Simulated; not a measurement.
The start is a relaxed MgB2 cell displaced along its unstable phonon at q = (0, 0, ½) of its primitive reciprocal cell (154i cm⁻¹), largest move 0.15 Å. The cell and all atomic positions are relaxed at zero pressure with PBE (plane waves to 420 eV, PAW, scalar-relativistic). First-step values are on the input's coarse k-mesh.

Input (later rounds restart from its end on a renewed k-mesh):
Input:
```yaml
crystal:
  lattice:
    - [2.7548613135, -1.5273146984, 0]
    - [2.7548613135, 1.5273146984, 0]
    - [-2.1154278678, 0, 15.086240072]
  atoms:
    - { symbol: B, position: [0.7060530868, 0.8042646736, 0.0507803834] }
    - { symbol: B, position: [0.8042646736, 0.7060530868, 0.5507803834] }
    - { symbol: B, position: [0.3963132867, 0.4747585711, 0.0536398633] }
    - { symbol: B, position: [0.4747585711, 0.3963132867, 0.5536398634] }
    - { symbol: B, position: [0.1957353264, 0.2939469132, 0.4492196166] }
    - { symbol: B, position: [0.2939469132, 0.1957353264, 0.9492196166] }
    - { symbol: B, position: [0.5252414289, 0.6036867133, 0.4463601367] }
    - { symbol: B, position: [0.6036867133, 0.5252414289, 0.9463601367] }
    - { symbol: Mg, position: [0.1069662349, 0.1489731049, 0.1654936955] }
    - { symbol: Mg, position: [0.1489731049, 0.1069662349, 0.6654936955] }
    - { symbol: Mg, position: [0.8510268951, 0.8930337651, 0.3345063045] }
    - { symbol: Mg, position: [0.8930337651, 0.8510268951, 0.8345063045] }
basis: { ecutwfc: 420, ecutrho_ratio: 4, xc_grid: 2, fft_grid_basis: typed }
kpoints: { mp_grid: { grid: [12, 12, 3] } }
hamiltonian:
  xc: pbe
  dispersion: none
  pseudopotentials: { kind: paw }
scf: { occupations: { method: fermi_dirac, width: 0.05 } }
relax: { f_tol: 0.01, max_steps: 100, cell: { stress_tol: 0.02 } }
output: { forces: true, stress: true }
```

- Energy released: 0.01 eV/atom
- Relative to the parent: It does not go back: it reaches C2/c (No. 15), 0.01 eV/atom below the parent
- Shortest distances (start → end): The closest pairs of elements (up to four, under 3.6 Å), start → end: B–B 1.77 → 1.78 Å; B–Mg 2.39 → 2.43 Å; Mg–Mg 3.05 → 3.11 Å
- Band gap at the end: no gap (metallic)
- Optimiser moves: 11

Final values are on a 17×17×3 k-mesh of the relaxed cell. No spin polarisation in the result.

The run could not lose the symmetry of its start, so the end can be a saddle point.

The relaxed structure here is a generated cell of MgB2: the first start was made by placing the elements on the sites of a structure type, and the end was not matched to a known phase here, so it may be hypothetical. Known forms of MgB2 include space group No. 191.
